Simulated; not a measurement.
# Relaxation of Ti7SiW4

Method: DFT PBE, scalar-relativistic, plane waves, PAW. (420 eV cutoff, 8×8×4 k-mesh, Gaussian smearing of 0.10 eV, no spin polarisation)

What was changed: 7 of 8 Si sites taken by Ti, cell and atoms relaxed.

Spin–orbit coupling is left out, which can shift energies with elements as heavy as these.

Command:

```bash
dft run input.yaml --threads 2 --pin off --max-ram 5120MiB --backend cpu --events-out ev --progress --plain --runs-dir out
```

Input:

```yaml
crystal:
  lattice:
    - [3.22995246, -3.22995246, 0.0]
    - [-3.22995246, -3.22995246, 0.0]
    - [0.0, 0.0, -9.3769010142]
  atoms:
    - { symbol: Ti, position: [0.0, 0.0, 0.655138347] }
    - { symbol: Ti, position: [0.5, 0.0, 0.155138347] }
    - { symbol: Ti, position: [0.5, 0.5, 0.655138347] }
    - { symbol: Si, position: [0.0, 0.5, 0.155138347] }
    - { symbol: Ti, position: [0.0, 0.0, 0.344861653] }
    - { symbol: Ti, position: [0.5, 0.0, 0.844861653] }
    - { symbol: Ti, position: [0.5, 0.5, 0.344861653] }
    - { symbol: Ti, position: [0.0, 0.5, 0.844861653] }
    - { symbol: W, position: [0.0, 0.5, 0.5] }
    - { symbol: W, position: [0.5, 0.5, 0.0] }
    - { symbol: W, position: [0.5, 1.0, 0.5] }
    - { symbol: W, position: [0.0, 1.0, 0.0] }
basis:
  ecutwfc: 420
kpoints:
  mp_grid: { grid: [8, 8, 4] }
hamiltonian:
  xc: pbe
scf:
  occupations: { method: gaussian, width: 0.1 }
output:
  forces: true
  stress: true
  eigenvalues: true
  write_density: true
  write_potential: true
  elf: true
  volumetric_format: npy
relax:
  adjacent_minimum: "off"
  f_tol: 0.015
  max_steps: 60
  cell: { stress_tol: 0.15 }
```

F is the free energy. Steps run on the plane waves of an earlier cell, but the last one, and at times one on the way, on a freshly chosen basis, so a repeated geometry can differ a little in energy.

Steps:

| step | F − F(1) (eV) | largest force component (eV/Å) | V (Å³/atom) | P (GPa) |
| --- | --- | --- | --- | --- |
| 1 | 0.0000 | 0.459 | 16.304 | -0.44 |
| 2 | 0.0133 | 0.658 | 16.066 | 1.37 |
| 3 | -0.0499 | 0.065 | 16.257 | -0.51 |
| 4 | -0.0513 | 0.033 | 16.164 | 0.48 |
| 5 | -0.0521 | 0.016 | 16.206 | 0.05 |
| 6 | -0.0522 | 0.007 | 16.213 | 0.00 |
| 7 | -0.0519 | 0.007 | 16.213 | 0.00 |

Relaxed structure:

```
CELL_PARAMETERS angstrom
3.23723 -3.23723 0.00000
-3.23723 -3.23723 0.00000
0.00000 0.00000 -9.28260
ATOMIC_POSITIONS crystal
Ti 0.00000 0.00000 0.65510
Ti 0.50000 0.00000 0.16145
Ti 0.50000 0.50000 0.65510
Si 0.00000 0.50000 0.15493
Ti 0.00000 0.00000 0.33990
Ti 0.50000 0.00000 0.84905
Ti 0.50000 0.50000 0.33990
Ti 0.00000 0.50000 0.84348
W 0.00000 0.50000 0.50134
W 0.50000 0.50000 0.00392
W 0.50000 0.00000 0.49193
W 0.00000 0.00000 0.00392
```

The structure is tetragonal, space group P4mm (No. 99). Conventional cell: a = 4.578 Å, b = 4.578 Å, c = 9.283 Å, α = 90.00°, β = 90.00°, γ = 90.00°. Around Ti (site symmetry 2mm) lie 4 W at 2.70 to 2.74 Å and 5 Ti at 2.88 to 2.93 Å. Ti (site symmetry 4mm) is surrounded by 5 W at 2.72 to 3.07 Å and 5 Ti at 2.83 to 2.90 Å. Si (site symmetry 4mm) has 4 W at 2.68 Å and 5 Ti at 2.86 to 2.89 Å as nearest neighbours. Around Ti (site symmetry 2mm) lie 4 W at 2.69 to 2.74 Å and 3 Ti at 2.83 to 2.93 Å and 2 Si at 2.86 Å. Ti (site symmetry 4mm) is surrounded by 4 W at 2.70 Å and 5 Ti at 2.90 to 2.91 Å. Ti (site symmetry 4mm) is surrounded by 4 W at 2.73 Å and 4 Ti at 2.88 Å and 1 Si at 2.89 Å. W (site symmetry 4mm) is surrounded by 8 Ti at 2.70 to 2.74 Å. Around W (site symmetry 2mm) lie 2 Si at 2.68 Å and 6 Ti at 2.70 to 2.73 Å.

The run converged. Time: 12 min on 2 threads of AMD EPYC (Zen 3), with other jobs on the host, peak memory 0.92 GiB.